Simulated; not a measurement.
Ag:
```cif
data_Ag8
_chemical_formula_sum 'Ag8'
_space_group_name_H-M_alt 'P 1'
_space_group_IT_number 1
_cell_length_a 5.16245
_cell_length_b 5.16245
_cell_length_c 5.16245
_cell_angle_alpha 90.000
_cell_angle_beta 90.000
_cell_angle_gamma 90.000
loop_
_space_group_symop_operation_xyz
  'x, y, z'
loop_
_atom_site_label
_atom_site_type_symbol
_atom_site_fract_x
_atom_site_fract_y
_atom_site_fract_z
_atom_site_occupancy
Ag1 Ag 0.00000 0.00000 0.00000 1
Ag2 Ag 0.50000 0.50000 0.50000 1
Ag3 Ag 0.25000 0.00000 0.50000 1
Ag4 Ag 0.75000 0.00000 0.50000 1
Ag5 Ag 0.50000 0.25000 0.00000 1
Ag6 Ag 0.50000 0.75000 0.00000 1
Ag7 Ag 0.00000 0.50000 0.25000 1
Ag8 Ag 0.00000 0.50000 0.75000 1
```

Relaxed with PBEsol.

Which orbitals make up the states near the Fermi level in DFT-PBEsol with PAW potentials?

Within 0.5 eV of the Fermi level: Ag 5s 56 %, Ag 4d 19 %, outside the projected shells 25 %. Projections are on Löwdin-orthogonalised atomic valence shells; empty p or d shells of many metals are not among them.

Tabulate the density of states.

States/eV per cell of 8 atoms, in 0.25 eV bins, energy from the Fermi level.

```
E (eV)  total  Ag 4d  Ag 5s  Ag 4p
------  -----  -----  -----  -----
-7.85    0.07   0.00   0.07   0.00
-7.60    0.38   0.01   0.35   0.00
-7.35    0.60   0.03   0.55   0.00
-7.10    0.84   0.07   0.74   0.01
-6.85    1.30   0.26   1.00   0.01
-6.60    5.14   3.35   1.73   0.02
-6.35    7.03   5.19   1.77   0.02
-6.10   16.11  13.25   2.77   0.03
-5.85   22.80  20.49   2.20   0.04
-5.60   24.34  22.26   1.92   0.04
-5.35   22.96  22.01   0.79   0.03
-5.10   20.69  19.91   0.62   0.02
-4.85   23.32  22.10   1.00   0.03
-4.60   18.98  17.61   1.11   0.03
-4.35   18.04  16.67   1.07   0.03
-4.10   20.57  19.58   0.72   0.02
-3.85   27.60  26.72   0.67   0.02
-3.60   26.75  26.13   0.49   0.01
-3.35   22.77  22.32   0.37   0.01
-3.10   35.10  34.54   0.48   0.01
-2.85   10.50   9.88   0.57   0.01
-2.60    6.64   5.93   0.66   0.01
-2.35    1.99   1.26   0.69   0.01
-2.10    1.84   0.94   0.83   0.01
-1.85    1.85   0.83   0.94   0.01
-1.60    1.92   0.75   1.05   0.01
-1.35    1.90   0.67   1.09   0.01
-1.10    1.85   0.58   1.08   0.01
-0.85    1.90   0.53   1.14   0.01
-0.60    1.98   0.49   1.18   0.01
-0.35    2.10   0.46   1.23   0.01
-0.10    2.23   0.44   1.27   0.01
0.15     2.23   0.38   1.21   0.00
0.40     2.18   0.32   1.12   0.00
0.65     2.09   0.26   1.03   0.00
0.90     2.29   0.24   1.05   0.00
1.15     3.36   0.33   1.44   0.00
1.40     2.51   0.23   0.96   0.00
1.65     2.42   0.20   0.78   0.00
1.90     1.37   0.10   0.46   0.00
2.15     0.89   0.06   0.33   0.00
2.40     0.90   0.05   0.32   0.00
2.65     1.19   0.06   0.36   0.00
2.90     2.27   0.13   0.84   0.00
3.15     4.16   0.27   1.89   0.00
3.40     2.93   0.16   1.00   0.00
3.65     1.13   0.06   0.41   0.00
3.90     0.84   0.05   0.34   0.00
4.15     1.50   0.08   0.61   0.00
4.40     1.50   0.07   0.54   0.00
4.65     2.33   0.09   0.83   0.00
```

Space group Pm-3n (A15 (β-W type)). The start of the workflow was typed in or built on a structure type; neither database checked (COD, Materials Project) lists it. It is not the phase usual at ambient conditions (space group No. 225). The cell was relaxed with PBEsol under the symmetry of its start. At this level the phase is mechanically unstable. The run is not spin-polarised. Scalar-relativistic: spin–orbit coupling is off unless named, which matters more the heavier the elements.

Potentials: the earlier of the program's two PAW sets. The files were generated under PBE; for other functionals the program regenerates the frozen cores, and for LDA and PBEsol the local potential too.
